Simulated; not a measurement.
MoSe2:
Space group P6₃/mmc (No. 194); a = b = 3.248 Å, c = 12.742 Å, α = β = 90.00°, γ = 120.00°

```csv
atom,site,symmetry,x,y,z
Mo,2c,-6m2,0.3333,0.6667,0.2500
Se,4f,3m.,0.6667,0.3333,0.1199
```

Relaxed at zero pressure with LDA in a plane-wave PAW code.

The volume is raised by 9 % and shape and atoms relax at that volume. What pressure results, and how do the axes share the change?

-1.7 GPa; a 0.5 %, b 0.5 %, c 7.8 %; the energy rises by 12 meV/atom.

Give the new structure.


Space group P6₃/mmc (No. 194); a = 3.2660 Å, b = 3.2660 Å, c = 13.7387 Å, α = 90.00°, β = 90.00°, γ = 120.00°

```tsv
atom	site	symmetry	x	y	z
Mo	2c	-6m2	0.3333	0.6667	0.2500
Se	4f	3m.	0.6667	0.3333	0.1296
```

The phase is kept; no other phase was compared at this pressure.

Space group P6_3/mmc. Symmetry was held in the LDA relaxation; phonons on a q-mesh show no instability. No spin polarisation was allowed. A crystal of weakly bound layers computed without a dispersion correction: the cell and the soft elastic constants depend strongly on that.

Potentials: the later of the program's two PAW sets.
